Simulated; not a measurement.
MnBr2 (CdI2 type, P-3m1) at seven volumes, DFT-r²SCAN+D4 with PAW potentials, shape and atoms relaxed at each. One row is withheld.

```csv
V (Å³/atom),P (GPa),gap on the k-mesh (eV)
24.552,2.59,2.33
25.362,1.48,2.42
26.171,?,?
26.981,0.00,2.57
27.790,-0.41,2.62
28.599,-0.69,2.66
29.409,-0.79,2.68
```

Task: Fit the shown pressures and predict the withheld one.

Result: Third-order Birch–Murnaghan: P = (3/2)B₀(x^(7/2) − x^(5/2))[1 + (3/4)(B′ − 4)(x − 1)] with x = (V₀/V)^(2/3). Least squares on the six rows gives V₀ = 26.989 Å³/atom, B₀ = 16.54 GPa, B′ = 11.72. At V = 26.171, x = 1.0207 and P = 0.61 GPa. The run itself gave 0.62 GPa.

Task: Do the same for the gap.

Result: A parabola in y = ln(V/V₀) gives E_g = 2.57 + (1.9)y + (-7)y² eV; at y = -0.0308 that is 2.50 eV. The run gave 2.50 eV.

The workflow started from a Materials Project entry (that database holds measured and hypothetical structures alike); the Crystallography Open Database files this formula in space group No. 164, but the cells were not matched. Its standing as an ambient phase is unchecked. The r²SCAN+D4 relaxation kept the symmetry of its start; its stability against distortions is not shown here. Magnetic state: ferromagnetic, chosen from 5 collinear starts compared on coarse meshes (ties went to the first, and starts can fall back to one state), not a proven ground state. Other orbital occupations within this spin state were not tried. No Hubbard U is applied. Spin–orbit coupling is left out wherever it is not named.

Potentials: the later of the program's two PAW sets.
